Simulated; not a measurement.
```cif
data_As4Ga4
_chemical_formula_sum 'As4 Ga4'
_space_group_name_H-M_alt 'Fm-3m'
_space_group_IT_number 225
_space_group_name_Hall '-F 4 2 3'
_cell_length_a 5.32921
_cell_length_b 5.32921
_cell_length_c 5.32921
_cell_angle_alpha 90.000
_cell_angle_beta 90.000
_cell_angle_gamma 90.000
loop_
_atom_site_label
_atom_site_type_symbol
_atom_site_symmetry_multiplicity
_atom_site_Wyckoff_symbol
_atom_site_fract_x
_atom_site_fract_y
_atom_site_fract_z
_atom_site_occupancy
As1 As 4 a 0.00000 0.00000 0.00000 1
Ga1 Ga 4 b 0.50000 0.50000 0.50000 1
```

Question: Which lines does a powder of this crystal give with Mo Kα radiation (λ = 0.71073 Å)?

Answer: Simulated powder pattern, Mo Kα, λ = 0.71073 Å (kinematic, ideal powder, no thermal factors, no anomalous dispersion; the 30 strongest lines at most, above 1 %, up to 2θ = 45°):

```
2θ (°)  d (Å)  I/Imax (%)    hkl
------  -----  ----------  -----
15.33   2.665         100  (200)
21.74   1.884          78  (220)
26.71   1.538          28  (222)
30.94   1.332          13  (400)
34.70   1.192          36  (420)
38.13   1.088          26  (422)
44.32   0.942         7.3  (440)
```

Cell and atoms are relaxed ones (r2SCAN, not spin-polarised, no dispersion term). These elements were put into this structure type; it need not be a real phase. By spglib and pymatgen, symprec 0.01 Å.
